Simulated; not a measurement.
An input:

Input:
```yaml
crystal:
  lattice:
    - [4.2647464695, 0.0, 0.0]
    - [-2.1323732347, 3.6933787833, 0.0]
    - [0.0, 0.0, 5.4607004838]
  atoms:
    - { symbol: C, position: [0.3336441131, 0.3336441131, 0.0] }
    - { symbol: C, position: [0.3336441131, 0.0, 0.0] }
    - { symbol: C, position: [0.6663558869, 0.0, 0.0] }
    - { symbol: C, position: [0.6663558869, 0.6663558869, 0.0] }
    - { symbol: C, position: [0.0, 0.6663558869, 0.0] }
    - { symbol: C, position: [0.0, 0.3336441131, 0.0] }
    - { symbol: Cu, position: [0.0, 0.0, 0.5] }
kpoints:
  mp_grid: { grid: [11, 11, 8] }
  band_path:
    path:
      - [[0.0, 0.0, 0.0], [0.5, 0.0, 0.0], [0.3333333333, 0.3333333333, 0.0], [0.0, 0.0, 0.0], [0.0, 0.0, 0.5], [0.5, 0.0, 0.5], [0.3333333333, 0.3333333333, 0.5], [0.0, 0.0, 0.5]]  # Γ-M-K-Γ-A-L-H-A
      - [[0.5, 0.0, 0.5], [0.5, 0.0, 0.0]]  # L-M
      - [[0.3333333333, 0.3333333333, 0.5], [0.3333333333, 0.3333333333, 0.0]]  # H-K
    npoints: 12
basis: { xc_grid: 2 }
hamiltonian:
  xc: pbe
  dispersion: d3bj
  pseudopotentials: { paw: { folder: ./paw }, kind: paw }
scf:
  n_extra_bands: 14
  convergence: { dr2_threshold: 0.0000000001 }
  occupations: { method: gaussian, width: 0.05 }
checkpoint: { write: metal.run }
output:
  forces: true
  stress: true
  eigenvalues: true
  cutoff_correction: 700 eV
  dos:
    e_range: [-15.0, 12.0]
    de: 0.05
    nscf_kmesh: { grid: [17, 17, 12] }
    projected: { site_lists: { cell: [C, Cu] } }
```

### Question
How many symmetry operations and irreducible k-points will the run report?

### Answer
24 operations, 80 of 968 k-points.

### Question
With a cutoff of 420 eV, how many plane waves at Γ?

### Answer
1669.

It took around 50 core-seconds (rough) on shared server cores.

Space group P6/mmm. The start of the workflow was typed in or built on a structure type; neither database checked (COD, Materials Project) lists it. Whether it is the stable phase at ambient conditions was not checked. Symmetry was held in the PBE+D3(BJ) relaxation; whether a distortion lowers the energy is not shown. No spin polarisation was allowed. Its formation energy is positive at this level, so the cell may be metastable or incomplete.

Potentials: the earlier of the program's two PAW sets.

The program is a plane-wave DFT code.
